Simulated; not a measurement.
EuGe in space group Cmcm (No. 63; Eu on 4c, Ge on 4c), PBE in a plane-wave PAW code, all energies at zero smearing, with the estimated change up to a 700 eV cutoff added, with one set of potentials and settings (totals compare only within such a set). Cell of 4 atoms (2 Eu, 2 Ge): -26125.903 eV.

| element | reference phase | E (eV/atom) |
|---|---|---|
| Eu | Cmcm, 2 atoms in the cell, spin-polarised | -8766.4964 |
| Ge | Fd-3m, 2 atoms in the cell | -4294.9847 |

Formation energy per atom, worked out: (-26125.903 − 2×(-8766.4964) − 2×(-4294.9847))/4 = -0.735 eV/atom (-71 kJ per mol of atoms), at 0 K, without zero-point energy or fitted corrections.

The workflow started from a Materials Project entry (that database holds measured and hypothetical structures alike); the Crystallography Open Database copy checked does not list it. Whether it is the stable phase at ambient conditions was not checked. The PBE relaxation kept the symmetry of its start; its stability against distortions is not shown here. Spin order of the final state: ferromagnetic, chosen from 4 collinear starts compared on coarse meshes (ties went to the first, and starts can fall back to one state), not a proven ground state. The 4f shell is in the valence, and the state reached may lie above the lowest one. No Hubbard U is applied. The references are the lowest solids computed at this level, not always the standard phases. Scalar-relativistic: spin–orbit coupling is off unless named, which matters more the heavier the elements.

Potentials: the later of the program's two PAW sets.
